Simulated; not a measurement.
## Ba$_{2}$HN: vacancy hop by nudged elastic band

input.yaml:

```yaml
crystal:
  lattice:
    - [7.98608222, 0.0, 0.0]
    - [-5.98956166, 10.37422512, -2.3e-06]
    - [0.0, -2.30538186, 6.77507751]
  atoms:
    - { symbol: "N", position: [0.25143264, 0.00046117, 0.49973227] }
    - { symbol: Ba, position: [0.11896807, 0.1600831, 0.71768278] }
    - { symbol: Ba, position: [0.37867792, 0.17645739, 0.28466826] }
    - { symbol: H, position: [-0.00359368, -0.00013527, 0.00190289] }
    - { symbol: "N", position: [0.2502323, 0.33358277, 0.50335904] }
    - { symbol: Ba, position: [0.11811593, 0.49351603, 0.71823741] }
    - { symbol: Ba, position: [0.38169722, 0.50920181, 0.2779587] }
    - { symbol: H, position: [0.00377895, 0.33621318, 0.00387322] }
    - { symbol: "N", position: [0.25009515, 0.66735272, 0.49674685] }
    - { symbol: Ba, position: [0.12105563, 0.82516764, 0.71941826] }
    - { symbol: Ba, position: [0.37799603, 0.83812244, 0.27824686] }
    - { symbol: H, position: [0.00015059, 0.66818818, 0.00044437] }
    - { symbol: "N", position: [0.75644499, 0.00585197, 0.50586652] }
    - { symbol: Ba, position: [0.6174913, 0.15715785, 0.72054364] }
    - { symbol: Ba, position: [0.87923023, 0.17152922, 0.27916834] }
    - { symbol: H, position: [0.50228478, -0.00063416, -0.00137187] }
    - { symbol: "N", position: [0.75009318, 0.33386928, 0.49810295] }
    - { symbol: Ba, position: [0.61789795, 0.49496147, 0.7254273] }
    - { symbol: Ba, position: [0.88091043, 0.50367763, 0.27866709] }
    - { symbol: H, position: [0.49787437, 0.33121802, 0.0009273] }
    - { symbol: Ba, position: [0.62347362, 0.82944664, 0.72141588] }
    - { symbol: Ba, position: [0.87511351, 0.83544973, 0.28374573] }
    - { symbol: H, position: [0.49786072, 0.66558034, 0.00311218] }
kpoints:
  mp_grid: { grid: [2, 2, 2] }
magnetization:
  spin_polarized: false
scf:
  occupations: { method: fermi_dirac, width: 0.05 }
hamiltonian:
  pseudopotentials: { kind: paw }
  xc: pbe
basis:
  ecutwfc: 420
neb:
  images: 3
  relax_end_points: true
  climbing: true
  f_tol: 0.05
  max_iterations: 40
  order_check: false
  final_atoms:
    - { symbol: "N", position: [0.25143264, 0.00046117, 0.49973227] }
    - { symbol: Ba, position: [0.11896807, 0.1600831, 0.71768278] }
    - { symbol: Ba, position: [0.37867792, 0.17645739, 0.28466826] }
    - { symbol: H, position: [-0.00359368, -0.00013527, 0.00190289] }
    - { symbol: "N", position: [0.2502323, 0.33358277, 0.50335904] }
    - { symbol: Ba, position: [0.11811593, 0.49351603, 0.71823741] }
    - { symbol: Ba, position: [0.38169722, 0.50920181, 0.2779587] }
    - { symbol: H, position: [0.00377895, 0.33621318, 0.00387322] }
    - { symbol: "N", position: [0.74524344, 0.66491191, 0.49831364] }
    - { symbol: Ba, position: [0.12105563, 0.82516764, 0.71941826] }
    - { symbol: Ba, position: [0.37799603, 0.83812244, 0.27824686] }
    - { symbol: H, position: [0.00015059, 0.66818818, 0.00044437] }
    - { symbol: "N", position: [0.75644499, 0.00585197, 0.50586652] }
    - { symbol: Ba, position: [0.6174913, 0.15715785, 0.72054364] }
    - { symbol: Ba, position: [0.87923023, 0.17152922, 0.27916834] }
    - { symbol: H, position: [0.50228478, -0.00063416, -0.00137187] }
    - { symbol: "N", position: [0.75009318, 0.33386928, 0.49810295] }
    - { symbol: Ba, position: [0.61789795, 0.49496147, 0.7254273] }
    - { symbol: Ba, position: [0.88091043, 0.50367763, 0.27866709] }
    - { symbol: H, position: [0.49787437, 0.33121802, 0.0009273] }
    - { symbol: Ba, position: [0.62347362, 0.82944664, 0.72141588] }
    - { symbol: Ba, position: [0.87511351, 0.83544973, 0.28374573] }
    - { symbol: H, position: [0.49786072, 0.66558034, 0.00311218] }
```

Run with:

```bash
dft run input.yaml --threads 4 --pin off --max-ram 8192MiB --backend cpu --events-out ev --progress --plain --runs-dir out
```

Origin of the cell: a database entry, scaled a little.

The cell is 2×3×1 cells of Ba2HN with one N taken out; atom 9 (N) hops into the empty site, 3.97 Å away before the end points are relaxed. All atoms were shaken by about 0.02 Å first.

Output (shortened):

```
Warning: neb: disabling space-group detection — the band's intermediate images generally break the endpoint symmetry, so no spatial operation reduces the k-mesh or symmetrises the density, ex […]
Pseudopotentials: kind: paw
Pseudopotential: N, paw, valence charge 5, recommended cutoff 420 eV (normal), N.paw
Pseudopotential: Ba, paw, valence charge 10, recommended cutoff 420 eV (normal), Ba.paw
Pseudopotential: H, paw, valence charge 1, recommended cutoff 420 eV (normal), H.paw
Functional definition: PBE
  exchange = pbe_x(kappa = kappa, mu = beta*pi^2/3)
  correlation = pbe_c(beta = beta)
parallel-image band execution: 3 concurrent image workers
NEB image 0
Crystal: 23 atoms, lattice volume = 561.311 Å³
Basis set: ecut = 420 eV, 10947 PW (Γ), exchange–correlation on 108×162×96 points (8 copies of the dense FFT grid, shifted against one another)
[… 9 lines left out …]
Initial density: superposition of atomic densities (neutral atoms: chi_scale 0, normalization atom), corrected by the library's trained network
Functional: x = pbe(κ = 0.804, μ = 0.219515), c = pbe(β = 0.066725)
SCF iter   1: F=—  HF=-73419.615458 eV  Δρ=2.54e-3  dr2=1.70e-1  defer=11
SCF iter   2: F=—  HF=-73419.591435 eV  Δρ=1.13e-3  dr2=1.20e-2  defer=39
SCF iter   3: F=—  HF=-73419.593387 eV  Δρ=5.12e-4  dr2=1.76e-3  defer=39
[… 2 lines left out …]
SCF iter   6: F=—  HF=-73419.594979 eV  Δρ=1.19e-5  dr2=1.59e-6  defer=39
SCF iter   7: F=—  HF=-73419.594980 eV  Δρ=4.74e-6  dr2=2.06e-7  defer=39
SCF iter   8: F=-73419.594980 eV  HF=-73419.594980 eV  Δρ=1.97e-6  dr2=3.13e-8
NEB iter   1: max|band force component| = 4.808e0 eV/Å  barrier→ = 4.2450 eV  barrier← = 4.2450 eV  Δτ_max = 0.2000 Å  (60 SCF iters)
NEB iter   2: max|band force component| = 1.337e0 eV/Å  barrier→ = 2.6408 eV  barrier← = 2.6408 eV  Δτ_max = 0.2000 Å  (32 SCF iters)
NEB iter   3: max|band force component| = 6.146e-1 eV/Å  barrier→ = 2.0835 eV  barrier← = 2.0835 eV  Δτ_max = 0.1232 Å  (31 SCF iters)
NEB iter   4: max|band force component| = 3.332e-1 eV/Å  barrier→ = 1.7879 eV  barrier← = 1.7879 eV  CI = image 2  Δτ_max = 0.1957 Å  (31 SCF iters)
NEB iter   5: max|band force component| = 2.189e-1 eV/Å  barrier→ = 1.6035 eV  barrier← = 1.6035 eV  CI = image 2  Δτ_max = 0.0712 Å  (32 SCF iters)
NEB iter   6: max|band force component| = 1.379e-1 eV/Å  barrier→ = 1.5438 eV  barrier← = 1.5438 eV  CI = image 2  Δτ_max = 0.0488 Å  (27 SCF iters)
NEB iter   7: max|band force component| = 7.841e-2 eV/Å  barrier→ = 1.5225 eV  barrier← = 1.5225 eV  CI = image 2  Δτ_max = 0.0327 Å  (26 SCF iters)
NEB iter   8: max|band force component| = 4.883e-2 eV/Å  barrier→ = 1.5144 eV  barrier← = 1.5144 eV  CI = image 2  Δτ_max = 0.0277 Å  (26 SCF iters)
NEB iter   9: max|band force component| = 4.179e-2 eV/Å  barrier→ = 1.5110 eV  barrier← = 1.5110 eV  CI = image 2  Δτ_max = 0.0197 Å  (10 SCF iters)
NEB iter  10: max|band force component| = 4.856e-2 eV/Å  barrier→ = 1.5092 eV  barrier← = 1.5093 eV  CI = image 2  Δτ_max = 0.0249 Å  (8 SCF iters)
NEB iter  11: max|band force component| = 5.049e-2 eV/Å  barrier→ = 1.5078 eV  barrier← = 1.5079 eV  CI = image 2  Δτ_max = 0.0415 Å  (10 SCF iters)
NEB iter  12: max|band force component| = 3.713e-2 eV/Å  barrier→ = 1.5068 eV  barrier← = 1.5068 eV  CI = image 2  Δτ_max = 0.0313 Å  (25 SCF iters)
NEB iter  13: max|band force component| = 6.466e-2 eV/Å  barrier→ = 1.5061 eV  barrier← = 1.5061 eV  CI = image 2  Δτ_max = 0.0394 Å  (8 SCF iters)
NEB iter  14: max|band force component| = 4.073e-2 eV/Å  barrier→ = 1.5057 eV  barrier← = 1.5057 eV  CI = image 2  Δτ_max = 0.0172 Å  (22 SCF iters)
NEB iter  15: max|band force component| = 4.033e-2 eV/Å  barrier→ = 1.5054 eV  barrier← = 1.5054 eV  CI = image 2  Δτ_max = 0.0000 Å  (8 SCF iters)
--- NEB band (5 images, 15 band iterations, 356 SCF iterations, 81 more in tests of the images' electronic states and relaxations of end points) ---
  forward barrier  = 1.505394 eV
  backward barrier = 1.505412 eV
  lagrangian_above_aufbau_ev (what the smearing adds, to first order; not taken off the barriers): saddle image -0.052872 eV, end points -0.018915 and -0.018751 eV
  climbing image's point = of an order that was not read
  energies are F+E_penalty+E_count in eV, relative to image 0
  image     s (Å)  Δ vs image 0  max|band force component| (eV/Å)
      0    0.0000      0.000000                                 —
      1    1.2835      0.641415                          4.033e-2
  *   2    2.5711      1.505394                          1.264e-2
      3    3.8625      0.640241                          3.760e-2
      4    5.1476     -0.000018                                 —
```

The converged band:

```csv
image,path over all atoms (Å),ΔF (eV),N x,y,z (Å)
0,0.00,0.000,-2.00,5.76,3.39
1,1.28,0.641,-1.15,5.76,3.39
2,2.57,1.505,0.00,5.76,3.39
3,3.86,0.640,1.14,5.76,3.39
4,5.15,0.000,1.99,5.76,3.39
```

Highest image (2), forces in eV/Å:

```xyz
23
Lattice="7.986 0.000 0.000 -5.990 10.374 0.000 0.000 -2.305 6.775" Properties=species:S:1:pos:R:3:forces:R:3 pbc="T T T" image=2
N     2.028   -1.286    3.514   -0.005    0.003    0.005
Ba   -0.018    0.124    4.918    0.008   -0.006   -0.005
Ba    1.990    0.922    1.946   -0.001   -0.008    0.013
H     0.034   -0.218    0.244    0.000    0.003   -0.002
N     0.025    2.194    3.384   -0.005    0.009   -0.009
Ba   -1.864    3.721    4.700    0.001    0.007   -0.001
Ba    0.017    4.235    1.546   -0.007   -0.003   -0.002
H    -2.034    3.675   -0.233    0.000   -0.002    0.002
N    -0.004    5.764    3.391   -0.001    0.000   -0.001
Ba   -4.001    7.253    5.224    0.006   -0.001   -0.005
Ba   -1.880    7.812    2.071    0.000   -0.002    0.000
H    -3.995    6.915    0.006    0.000    0.000    0.000
N     5.960   -1.044    3.403    0.002   -0.008    0.011
Ba    3.996    0.226    4.841   -0.007    0.004   -0.007
Ba    6.002    1.025    1.870    0.000    0.009   -0.003
H     3.939   -0.221    0.242    0.001   -0.002    0.000
N     3.956    2.437    3.273    0.007   -0.003   -0.004
Ba    1.877    3.711    4.716    0.000   -0.003    0.001
Ba    3.994    4.270    1.561    0.005    0.002    0.005
H     2.046    3.684   -0.234    0.000    0.001    0.000
Ba   -0.019    7.288    5.240   -0.004    0.002    0.004
Ba    1.859    7.802    2.086    0.000   -0.002    0.000
H    -0.002    6.916    0.005    0.000    0.000    0.000
```

Barrier of this path: 1.51 eV forwards, 1.51 eV backwards, after 15 band iterations.

Caveats: no moments, though an odd count or open d shells may carry them; the k mesh is coarse if the cell is a metal; a small cell with a neutral vacancy and no spin, whose shape can make like sites unlike; the cell is held at a rescaled volume, and strain moves barriers; the hop was drawn among near neighbours and need not be the easiest path; few images and a loose tolerance, and neither the top nor the ends were tested for their order.

The run took 8.6 min on 4 threads of Arm Neoverse V1, with other jobs on the host, peak memory 2.6 GiB, from the program's own first density.
